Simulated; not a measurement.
# Property card for ScPdN2

ScPdN₂:
```cif
data_N6Pd3Sc3
_chemical_formula_sum 'Sc3 Pd3 N6'
_space_group_name_H-M_alt 'R-3m :H'
_space_group_IT_number 166
_space_group_name_Hall '-R 3 2"'
_cell_length_a 3.25740
_cell_length_b 3.25740
_cell_length_c 17.82977
_cell_angle_alpha 90.000
_cell_angle_beta 90.000
_cell_angle_gamma 120.000
loop_
_atom_site_label
_atom_site_type_symbol
_atom_site_symmetry_multiplicity
_atom_site_Wyckoff_symbol
_atom_site_fract_x
_atom_site_fract_y
_atom_site_fract_z
_atom_site_occupancy
Sc1 Sc 3 b 0.00000 0.00000 0.50000 1
Pd1 Pd 3 a 0.00000 0.00000 0.00000 1
N1 N 6 c 0.00000 0.00000 0.10597 1
```
(The calculation used a cell of 4 atoms; values per cell refer to that cell.)

Space group R-3m (No. 166); conventional cell a = b = 3.257 Å, c = 17.830 Å, α = β = 90.00°, γ = 120.00°.

Method: r²SCAN in a plane-wave PAW code. Structure relaxed to zero pressure with the same functional. Other levels are named where they apply.

**Cell and energy**

- Volume per atom = 13.65 Å³
- Density = 5.45 g/cm³
- Formation energy from the elements (no fitted shifts) = -0.21 eV/atom

**Electronic structure**

- Electronic character = metallic (no gap)
- Density of states at the Fermi level = 1.1 states/eV per atom (mean over ±0.08 eV)
- Gap with spin–orbit coupling = none (metallic)

**Mechanics**

- Bulk modulus (Birch–Murnaghan fit): 123 GPa
- Pressure derivative B′: 3.8

**Charges**

* **Bader charges**: Sc +1.91, Pd +0.58, N -1.25 e

The start of the workflow was typed in or built on a structure type; neither database checked (COD, Materials Project) lists it. Its standing as an ambient phase is unchecked. Symmetry was held in the r²SCAN relaxation; whether a distortion lowers the energy is not shown. No spin polarisation was allowed. With an odd number of electrons in the cell and no spin polarisation, the count alone makes it a metal. The references are the lowest solids computed at this level, not always the standard phases (solids in place of the gases). Scalar-relativistic: spin–orbit coupling is off unless named, which matters more the heavier the elements.

Potentials: the earlier of the program's two PAW sets. The files were generated under PBE; for other functionals the program regenerates the frozen cores, and for LDA and PBEsol the local potential too.
